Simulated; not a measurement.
PbO₂ and its competing phases

Level of theory: DFT PBE, scalar-relativistic, plane waves, PAW. All cells share a 420 eV cutoff and Γ-centred k meshes spaced at most about 0.3 Å⁻¹ (about 0.25 or finer for metals, 2π included). No spin polarisation.

Energies over the elements count from the elements' standard structures at the same level (O₂ as a molecule), with no fitted energy shifts.

All energies are static (0 K, no zero-point motion). Weakly bound directions are ill-defined at this level, which has no dispersion term (R-3m), and this can change margins and order among such cells. Spin–orbit coupling, which can matter for Pb, is left out.

The competitors are the elements and 5 reference phases of this chemical system (from databases or known types: Pb2O, Pb2O3, Pb3O4, PbO, PbO2), relaxed at the same level; other known phases may be missing.

The candidate was reached from: ordered vacancies on the cation sites of rock salt.

```
Pb O
1.0
     1.72291    0.99472    4.45594
    -1.72291    0.99472    4.45594
     0.00000   -1.98944    4.45594
Pb O
1 2
Direct
  0.00000 0.00000 0.00000
  0.25576 0.25576 0.25576
  0.74424 0.74424 0.74424
```

Task: Is it stable, and against what?

Result: Not the lowest form: another structure of the same formula lies lower. Its formation energy is -0.711 eV/atom. The lowest competing phase at this composition is this:

| phase | space group | source | share of atoms | ΔE_f (eV/atom) |
| --- | --- | --- | --- | --- |
| PbO2 | P4_2/mnm (No. 136) | Materials Project | 1.0000 | -0.793 |

The candidate lies 82 meV/atom above this phase (83 meV/atom from unrounded values). The candidate matches no cell in the subsets of the Crystallography Open Database and the Materials Project at hand. It is metastable at best. Checks: no imaginary mode at Γ (other wave vectors untested). It has the cadmium chloride type.
